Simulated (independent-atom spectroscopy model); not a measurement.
# Angle-resolved photoemission from 1.1 nm ZnO on SiC

Calculated: angle-resolved photoelectron peak ratio of a uniform film on a substrate, with effective attenuation lengths from TPP-2M inelastic mean free paths (nominal band gaps) corrected for elastic scattering by the single-scattering albedo, Dirac-Hartree-Slater cross sections, magic-angle geometry in the dipole approximation. Angles are from the surface normal. Film ZnO (5.3 g/cm³) on SiC (3.21 g/cm³), photon energy 1486.7 eV, peaks Zn 2p3/2 (film) and C 1s (substrate).

Attenuation lengths: 0.901 nm for the film peak in the film, 1.96 nm for the substrate peak in the film and 2.32 nm in the substrate.

The ratio is R = R∞·[1 − exp(−d/(L_f cos θ))]/exp(−d/(L_s cos θ)), with L_f and L_s the first two lengths and R∞ = 6.034 the ratio of the bulk signals, which holds the third.

```
emission angle (°)  film/substrate ratio
                 0                  7.45
                10                  7.57
                20                  7.97
                30                  8.71
                40                  9.99
                45                  11.0
                50                  12.3
                55                  14.1
```
